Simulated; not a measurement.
Settings compared: CsCoS$_{2}$

Run with:

```bash
dft run input.yaml --threads 1 --pin off --max-ram 2560MiB --backend cpu --events-out ev --progress --plain --runs-dir out
```

The input file (plane waves):

```yaml
crystal:
  lattice:
    - [3.64209486, 5.81120812, 0.0]
    - [3.64209486, -5.81120812, 0.0]
    - [2.18496904, 0.0, -5.09792436]
  atoms:
    - { symbol: Co, position: [0.99668, 0.00332, 0.75] }
    - { symbol: Co, position: [0.00332, 0.99668, 0.25] }
    - { symbol: Cs, position: [0.3572, 0.6428, 0.75] }
    - { symbol: Cs, position: [0.6428, 0.3572, 0.25] }
    - { symbol: S, position: [0.3058, 0.0862, 0.8932] }
    - { symbol: S, position: [0.9138, 0.6942, 0.6068] }
    - { symbol: S, position: [0.6942, 0.9138, 0.1068] }
    - { symbol: S, position: [0.0862, 0.3058, 0.3932] }
  symmetry: { tolerance: 0.0003 }
kpoints:
  mp_grid: { grid: [3, 3, 4], shift: [0, 0, 0] }
magnetization:
  spin_polarized: false
scf:
  occupations: { method: tetrahedron }
hamiltonian:
  pseudopotentials: { kind: paw }
  xc: r2scan
basis:
  ecutwfc: 500
output:
  forces: true
  stress: true
  eigenvalues: true
```

Origin of the cell: a known structure type with other elements, at an estimated volume, so it need not be a known compound.

Output of this run (shortened):

```
Warning: output.forces, output.stress, relax.cell or npt_langevin: where a Kohn–Sham band that disperses or a degenerate level is filled in part under the method tetrahedron, the forces or th […]
band count auto-derived: 47 (N_el = 76.0; filled up to band 38; 46 by the electrons, moments and atoms)
Pseudopotentials: kind: paw
Pseudopotential: Co, paw, valence charge 17, recommended cutoff 500 eV (meta_gga), Co.paw
Pseudopotential: Cs, paw, valence charge 9, recommended cutoff 500 eV (meta_gga), Cs.paw
Pseudopotential: S, paw, valence charge 6, recommended cutoff 500 eV (meta_gga), S.paw
Functional definition: r2SCAN
  exchange = r2scan_x(k0 = k0, k1 = k1, a1 = a1)
  correlation = r2scan_c
Crystal: 8 atoms, lattice volume = 215.795 Å³
Basis set: ecut = 500 eV, 5513 PW (Γ), exchange–correlation on 216×216×180 points (64 copies of the dense FFT grid, shifted against one another)
[… 13 lines left out …]
Initial density: superposition of atomic densities (neutral atoms: chi_scale 0, normalization atom), corrected by the library's trained network
Functional: x = r2scan, c = r2scan; τ floored in thin density (d = 2e-4 eV/Å³)
SCF iter   1: F=—  HF=-25262.936749 eV  Δρ=8.67e-3  dr2=5.68e-2  dr2_τ=9.85e-2
SCF iter   2: F=—  HF=-25263.073304 eV  Δρ=5.19e-3  dr2=2.92e-2  dr2_τ=1.26e-3  defer=44
SCF iter   3: F=—  HF=-25263.089555 eV  Δρ=8.58e-3  dr2=1.16e-1  dr2_τ=2.05e-3  defer=44  recentre
SCF iter   4: F=—  HF=-25263.082373 eV  Δρ=6.00e-3  dr2=6.98e-2  dr2_τ=3.60e-4  defer=44
SCF iter   5: F=—  HF=-25263.080401 eV  Δρ=4.54e-4  dr2=7.97e-4  dr2_τ=1.42e-5  defer=44
[… 2 lines left out …]
SCF iter   8: F=—  HF=-25263.080715 eV  Δρ=1.04e-4  dr2=2.20e-5  dr2_τ=3.46e-7  defer=44
SCF iter   9: F=—  HF=-25263.080737 eV  Δρ=2.56e-5  dr2=1.55e-6  dr2_τ=3.27e-8  defer=44
SCF iter  10: F=—  HF=-25263.080752 eV  Δρ=1.06e-5  dr2=2.16e-7  dr2_τ=4.86e-9  defer=44
SCF iter  11: F=—  HF=-25263.080753 eV  Δρ=1.24e-5  dr2=2.68e-7  dr2_τ=4.23e-9
SCF iter  12: F=-25263.080747 eV  HF=-25263.080747 eV  Δρ=2.64e-6  dr2=1.51e-8  dr2_τ=2.01e-10
SCF 1 converged in 12 iterations: F = -25263.080747 eV  dr2 = 1.51e-8
SCF converged after 12 iterations
Stability not checked: this state was not tested for a lower state beside it, because cold or Methfessel-Paxton smearing, or corrected tetrahedra, fill the levels in a way that the test cannot read (fill_not_monotonic; […]
Free energy (F): -25263.080747 eV
Harris-Foulkes:  -25263.080747 eV  (|F-HF|=9.50e-9)
Internal energy: -25263.075060 eV  (E = F + TS)
E sigma→0 (E₀):  -25263.080747 eV
Entropy (-TS):   -0.005688 eV (-0.711 meV/atom)
Fermi energy:    5.649698 eV
--- Per-component energies (eV) ---
  E_band       = -1053.035450
  E_kinetic    = 1606.668343
  E_local      = -11882.925341  (includes V_loc(G=0)·N_el)
  E_nonlocal   = 1090.164145
  E_hartree    = 5126.391724
  E_xc         = -1001.441806
  E_vxc        = -1104.545266  (∫ρ·V_xc dr)
  E_paw        = -15672.222734  (= ΣΔE_a)
  E_vpaw       = -1075.127174  (= ΣTr[D̂ρ^β])
  E_aug_tail   = 0.000071  (compensation charges beyond the density's cutoff)
  E_vtau       = 59.933314  (kinetic-family band-sum trace: ∫τ·v_τ [+ j·A + Jᵃ·Aᵃ] dr)
  E_ewald      = -4528.779740
  E_core_change = -0.929721  (= ΣΔE_core)
  E_smearing   = -0.005688  (= −TS)
  Σ components = -25263.080747   (vs F -25263.080747, Δ=0.00e0)
--- Forces (eV/Å), atoms counted from 1 ---
[… 3 lines left out …]
  atom   4  Cs     0.000000    -0.023984     0.000000
  atom   5  S     -1.613719    -1.698612    -0.935815
  atom   6  S      1.613719    -1.698612     0.935815
  atom   7  S      1.613719     1.698612     0.935815
  atom   8  S     -1.613719     1.698612    -0.935815
  max |Σ_I F_I| component: 2.22e-16 eV/Å
--- Stress (GPa, compression-positive) ---
       -5.129600      -0.000000       1.001625
       -0.000000      -4.121780       0.000000
        1.001624       0.000000      -6.846909
  P = ⅓ Tr σ = -5.3661 GPa (-53.661 kbar)
```

The same input was run again with these changes:

1. `scf.eigensolver.kind` default → davidson; `basis.precision` default → f64; `basis.ecutrho_ratio` default → 8; `scf.initial_density.chi_scale` default → 0.3
2. `kpoints.mp_grid.grid` [3, 3, 4] → [1, 1, 1]
3. `basis.xc_grid` default → 4
4. `magnetization` { spin_polarized: false } → { spin_polarized: true, initial_magnetization: 1 }; `scf.max_iter` default → 50; typed moments: none

```json
{"run": "base", "end": "converged", "SCF iterations": "12", "P (GPa)": "-5.37", "max force component (eV/Å)": "1.699", "moment (μB)": "–", "ΔE(σ→0) (meV/atom)": "0"}
{"run": "1", "end": "converged", "SCF iterations": "18", "P (GPa)": "-5.37", "max force component (eV/Å)": "1.699", "moment (μB)": "–", "ΔE(σ→0) (meV/atom)": "0.00"}
{"run": "2", "end": "converged", "SCF iterations": "43", "P (GPa)": "-5.39", "max force component (eV/Å)": "2.228", "moment (μB)": "–", "ΔE(σ→0) (meV/atom)": "67.09"}
{"run": "3", "end": "converged", "SCF iterations": "12", "P (GPa)": "-5.37", "max force component (eV/Å)": "1.699", "moment (μB)": "–", "ΔE(σ→0) (meV/atom)": "0.00"}
{"run": "4", "end": "SCF not converged", "SCF iterations": "50", "P (GPa)": "–", "max force component (eV/Å)": "–", "moment (μB)": "–", "ΔE(σ→0) (meV/atom)": "–"}
```

Energies are compared only where functional, datasets, charge and starting cell are the same.

Not properties of the system: run 2 (too coarse or loose: `kpoints.mp_grid.grid` = [1, 1, 1]).

Caveats of the base run: forces and stress under tetrahedra may miss the slope of the energy; no spin polarisation, so a magnetic state may lie lower; the k mesh is coarse if the cell is a metal.

Time of the base run: 21 s on 1 thread of Intel(R) Xeon(R) Platinum 8488C (Sapphire Rapids), on a shared host, peak memory 1.1 GiB, from the program's own first density.
